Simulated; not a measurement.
A run. Input:

Input:
```yaml
crystal:
  lattice:
    - [0.0, 3.1889983141, 3.1889983141]
    - [3.1889983141, 0.0, 3.1889983141]
    - [3.1889983141, 3.1889983141, 0.0]
  atoms:
    - { symbol: K, position: [0.0, 0.0, 0.0] }
    - { symbol: Cl, position: [0.5, 0.5, 0.5] }
kpoints:
  mp_grid: { grid: [8, 8, 8] }
basis: { xc_grid: 2 }
hamiltonian:
  xc: pbe
  pseudopotentials: { kind: paw }
scf:
  occupations: { method: gaussian, width: 0.01 }
relax:
  f_tol: 0.01
  max_steps: 60
  cell: { stress_tol: 0.008 }
output: { eigenvalues: true }
```

Output (shortened):

```
Pseudopotential: K, paw, valence charge 9
Pseudopotential: Cl, paw, valence charge 7
Functional definition: PBE
Crystal: 2 atoms, lattice volume = 64.862 Å³
Basis set: ecut = 420 eV, 1243 PW (Γ), exchange–correlation on 64×64×64 points (8 copies of the dense FFT grid, shifted against one another)
Bands: 12, of which v1, the nominal top of the filled ones, is band 8 counted from 1 (7 counted from 0)
Symmetry: 48 space group operations
Space group: Fm-3m (ITA 225), of the structure as read, at distance tolerance 4.0e-5 Å
k-points: 29 of 512
SCF iter   1: F=—  HF=-2621.226319 eV  |F-HF|=—  |Δ(HF+E_count)|=         —  Δρ=2.43e-4  dr2=3.05e-5  ethr=1.77e-3  ⟨swp⟩=6.5  Hψ=2290  notcnv=0
preconditioner: auto → none
SCF iter   2: F=—  HF=-2621.226103 eV  |F-HF|=—  |Δ(HF+E_count)|=   2.15e-4  Δρ=2.23e-4  dr2=4.34e-5  ethr=1.91e-7  ⟨swp⟩=3.2  Hψ=1036  notcnv=0
SCF iter   3: F=—  HF=-2621.226095 eV  |F-HF|=—  |Δ(HF+E_count)|=   8.13e-6  Δρ=6.91e-5  dr2=2.04e-6  ethr=1.91e-7  ⟨swp⟩=2.0  Hψ=475  notcnv=0
SCF iter   4: F=—  HF=-2621.226099 eV  |F-HF|=—  |Δ(HF+E_count)|=   3.55e-6  Δρ=2.04e-5  dr2=1.40e-7  ethr=1.28e-8  ⟨swp⟩=2.2  Hψ=491  notcnv=0
iter 5 did not close the SCF: its close was put off for the readings that it lacked (scf_convergence_deferred on its scf_iter line)
SCF iter   5: F=-2621.226099 eV  HF=-2621.226099 eV  |F-HF|=2.29e-9  |Δ(HF+E_count)|=   6.54e-7  Δρ=3.26e-6  dr2=8.10e-9  ethr=8.74e-10  ⟨swp⟩=2.0  Hψ=551  notcnv=0
SCF iter   6: F=-2621.226100 eV  HF=-2621.226100 eV  |F-HF|=2.41e-11  |Δ(HF+E_count)|=   6.90e-9  Δρ=1.87e-7  dr2=2.48e-11  ethr=5.06e-11  ⟨swp⟩=2.0  Hψ=1102  notcnv=0
SCF 1 converged in 6 iterations: F = -2621.226100 eV  dr2 = 2.48e-11
relax step   1: F+E_penalty+E_count = -2621.22609950 eV  Δ(F+E_penalty+E_count) = +0.000e0 eV  max|allowed force component| = 0.0 eV/Å  Δτ_max = 0.0000 Å  P = +0.028 GPa  Ω = 64.862 Å³  (6 SCF iters, dr2 threshold 1.00e-7 eV, accepted)
Crystal: 2 atoms, lattice volume = 64.916 Å³
iter 1 solved again at ethr=4.37e-9 eV; its pass at ethr=3.10e-3 eV (dr2=6.99e-7 eV) is discarded
SCF iter   1: F=—  HF=-2621.226099 eV  |F-HF|=—  |Δ(HF+E_count)|=         —  Δρ=2.17e-5  dr2=7.17e-7  ethr=4.37e-9  ⟨swp⟩=2.1  Hψ=2453  notcnv=0
preconditioner: auto → none
SCF iter   2: F=—  HF=-2621.226106 eV  |F-HF|=—  |Δ(HF+E_count)|=   6.90e-6  Δρ=1.06e-5  dr2=6.90e-8  ethr=4.37e-9  ⟨swp⟩=2.0  Hψ=522  notcnv=0
SCF iter   3: F=—  HF=-2621.226106 eV  |F-HF|=—  |Δ(HF+E_count)|=   1.59e-9  Δρ=4.11e-6  dr2=1.03e-8  ethr=4.31e-10  ⟨swp⟩=2.0  Hψ=435  notcnv=0
SCF iter   4: F=—  HF=-2621.226106 eV  |F-HF|=—  |Δ(HF+E_count)|=   4.53e-9  Δρ=1.66e-6  dr2=2.49e-9  ethr=1.21e-11  ⟨swp⟩=4.0  Hψ=1018  notcnv=0
SCF iter   5: F=-2621.226106 eV  HF=-2621.226106 eV  |F-HF|=9.23e-11  |Δ(HF+E_count)|=  6.66e-10  Δρ=3.54e-7  dr2=1.20e-10  ethr=1.21e-11  ⟨swp⟩=4.0  Hψ=1015  notcnv=0
SCF 2 converged in 5 iterations: F = -2621.226106 eV  dr2 = 1.20e-10
relax step   2: F+E_penalty+E_count = -2621.22610617 eV  Δ(F+E_penalty+E_count) = -6.665e-6 eV  max|allowed force component| = 0.0 eV/Å  Δτ_max = 0.0000 Å  P = +0.014 GPa  Ω = 64.916 Å³  energy of the carried Pulay correction = -3.761e-7 eV  (5 SCF iters, dr2 …
Crystal: 2 atoms, lattice volume = 64.973 Å³
iter 1 solved again at ethr=5.04e-9 eV; its pass at ethr=3.10e-3 eV (dr2=8.06e-7 eV) is discarded
SCF iter   1: F=—  HF=-2621.226101 eV  |F-HF|=—  |Δ(HF+E_count)|=         —  Δρ=2.32e-5  dr2=8.27e-7  ethr=5.04e-9  ⟨swp⟩=2.1  Hψ=2453  notcnv=0
preconditioner: auto → none
SCF iter   2: F=—  HF=-2621.226108 eV  |F-HF|=—  |Δ(HF+E_count)|=   6.91e-6  Δρ=1.14e-5  dr2=8.17e-8  ethr=5.04e-9  ⟨swp⟩=2.0  Hψ=522  notcnv=0
SCF iter   3: F=—  HF=-2621.226108 eV  |F-HF|=—  |Δ(HF+E_count)|=  3.54e-10  Δρ=4.45e-6  dr2=1.22e-8  ethr=5.11e-10  ⟨swp⟩=2.0  Hψ=435  notcnv=0
SCF iter   4: F=—  HF=-2621.226108 eV  |F-HF|=—  |Δ(HF+E_count)|=   6.21e-9  Δρ=1.22e-6  dr2=1.37e-9  ethr=7.64e-11  ⟨swp⟩=2.4  Hψ=499  notcnv=0
SCF iter   5: F=-2621.226108 eV  HF=-2621.226108 eV  |F-HF|=8.37e-11  |Δ(HF+E_count)|=  8.73e-10  Δρ=2.10e-7  dr2=3.59e-11  ethr=3.25e-12  ⟨swp⟩=4.0  Hψ=1118  notcnv=0
SCF 3 converged in 5 iterations: F = -2621.226108 eV  dr2 = 3.59e-11
relax step   3: F+E_penalty+E_count = -2621.22610835 eV  Δ(F+E_penalty+E_count) = -2.182e-6 eV  max|allowed force component| = 0.0 eV/Å  Δτ_max = 0.0000 Å  P = +0.000 GPa  Ω = 64.973 Å³  energy of the carried Pulay correction = -7.796e-7 eV  (5 SCF iters, dr2 …
Crystal: 2 atoms, lattice volume = 64.973 Å³
iter 1 solved again at ethr=4.68e-7 eV; its pass at ethr=3.10e-3 eV (dr2=7.49e-5 eV) is discarded
SCF iter   1: F=—  HF=-2621.226104 eV  |F-HF|=—  |Δ(HF+E_count)|=         —  Δρ=7.84e-7  dr2=1.18e-10  ethr=4.68e-7  ⟨swp⟩=2.9  Hψ=3135  notcnv=0
preconditioner: auto → none
SCF iter   2: F=—  HF=-2621.226109 eV  |F-HF|=—  |Δ(HF+E_count)|=   5.25e-6  Δρ=5.24e-7  dr2=9.15e-11  ethr=7.35e-13 (applied; sched 1.00e-12)  ⟨swp⟩=4.2  Hψ=952  notcnv=0
SCF iter   3: F=—  HF=-2621.226109 eV  |F-HF|=—  |Δ(HF+E_count)|=  2.41e-11  Δρ=3.16e-7  dr2=1.96e-11  ethr=5.72e-13 (applied; sched 1.00e-12)  ⟨swp⟩=2.1  Hψ=426  notcnv=0
SCF iter   4: F=—  HF=-2621.226109 eV  |F-HF|=—  |Δ(HF+E_count)|=  4.18e-11  Δρ=5.05e-8  dr2=1.02e-12  ethr=1.23e-13 (applied; sched 1.00e-12)  ⟨swp⟩=2.0  Hψ=580  notcnv=0
SCF iter   5: F=-2621.226109 eV  HF=-2621.226109 eV  |F-HF|=9.09e-13  |Δ(HF+E_count)|=  9.09e-13  Δρ=3.09e-8  dr2=3.71e-13  ethr=1.00e-12  ⟨swp⟩=5.0  Hψ=1205  notcnv=0
SCF 4 converged in 5 iterations: F = -2621.226109 eV  dr2 = 3.71e-13
relax step   4: F+E_penalty+E_count = -2621.22610909 eV  Δ(F+E_penalty+E_count) = -7.393e-7 eV  max|allowed force component| = 0.0 eV/Å  Δτ_max = 0.0000 Å  P = +0.000 GPa  Ω = 64.973 Å³  stress off target by 5.94e-5 GPa  SCF on the basis re-selected at this …
basis re-selected at this cell: Δ(F+E_penalty+E_count) = -7.393e-7 eV, ΔP = +0.000 GPa vs the last step
the relaxation is at rest under the 48 symmetry operations that the run kept from its start: a minimum is not shown …
SCF converged after 5 iterations
Stability not checked: this state was not tested for a lower state beside it, because too few of the mixer's solves of this state at the end of the SCF gave a …
Free energy (F): -2621.226109 eV
Harris-Foulkes:  -2621.226109 eV  (|F-HF|=9.09e-13)
Internal energy: -2621.226109 eV  (E = F + TS)
E sigma→0 (E₀):  -2621.226109 eV
Fermi energy:    3.104680 eV
--- Per-component energies (eV) ---
  E_band       = -136.446832
  E_kinetic    = 415.791848
  E_local      = -853.256583  (includes V_loc(G=0)·N_el)
  E_nonlocal   = 41.007128
  E_hartree    = 286.811287
  E_xc         = -243.070206
  E_vxc        = -287.877506  (∫ρ·V_xc dr)
  E_paw        = -1441.148352  (= ΣΔE_a)
  E_vpaw       = -25.734373  (= ΣTr[D̂ρ^β])
  E_aug_tail   = 0.000086  (compensation charges beyond the density's cutoff)
  E_ewald      = -827.361317
  E_smearing   =  0.000000  (= −TS)
  E_closure    =  0.000000  (closes the sum)
  Σ components = -2621.226109   (vs F -2621.226109, Δ=0.00e0)
  [band-id]    e_kinetic+e_local+e_nonlocal+2·e_hartree+e_vxc+e_vpaw+e_augmentation_tail = -136.446825   (vs E_band -136.446832, Δ=7.28e-6)
--- Forces (eV/Å), atoms counted from 1 ---
  atom   1  K      0.00000000     0.00000000     0.00000000
  atom   2  Cl     0.00000000     0.00000000     0.00000000
  max |Σ_I F_I| component: 0.0 eV/Å
--- Stress (GPa, compression-positive) ---
        0.000059       0.000000       0.000000
        0.000000       0.000059       0.000000
        0.000000       0.000000       0.000059
  P = ⅓ Tr σ = 0.0001 GPa (0.001 kbar)
--- Band table (eV; the first three rows and the last of 29) ---
  k-point 0: bands = ["-26.7150", "-11.4906", "-10.1753", "-10.1753", "-10.1753", "0.5811", "0.5811", "0.5811", "5.6282", "8.9180", "8.9180", "8.9180"]
  k-point 1: bands = ["-26.7137", "-11.5189", "-10.1765", "-10.1765", "-10.1402", "0.4046", "0.5357", "0.5357", "5.9876", "8.7988", "9.1040", "9.1040"]
  k-point 2: bands = ["-26.7107", "-11.5818", "-10.1795", "-10.1795", "-10.0605", "0.0349", "0.4297", "0.4297", "6.8471", "8.6835", "9.6315", "9.6315"]
  k-point 28: bands = ["-26.7039", "-11.4888", "-10.2587", "-10.2587", "-10.0944", "0.1314", "0.1314", "0.1326", "8.5443", "8.5443", "9.8280", "10.2459"]
--- Relaxed structure (3 steps of the walk, 3 accepted, 1 SCFs on fresh bases) ---
  F+E_penalty+E_count = -2621.22610909 eV   max|allowed force component| = 0.0 eV/Å   (the final SCF, on the basis selected at the relaxed cell)
  cell:  # Å, volume = 64.9730 Å³
    - [0.0, 3.1908106357140564, 3.1908106357140564]
    - [3.1908106357140564, 0.0, 3.1908106357140564]
    - [3.1908106357140564, 3.1908106357140564, 0.0]
  atoms:
    - { symbol: K, position: [0.0, 0.0, 0.0] }
    - { symbol: Cl, position: [0.5, 0.5, 0.5] }
```

Cost: around 5 core-seconds (rough) on shared cores.

The cell was relaxed with PBE under the symmetry of its start.

Potentials: the later of the program's two PAW sets.

The program is a plane-wave DFT code.
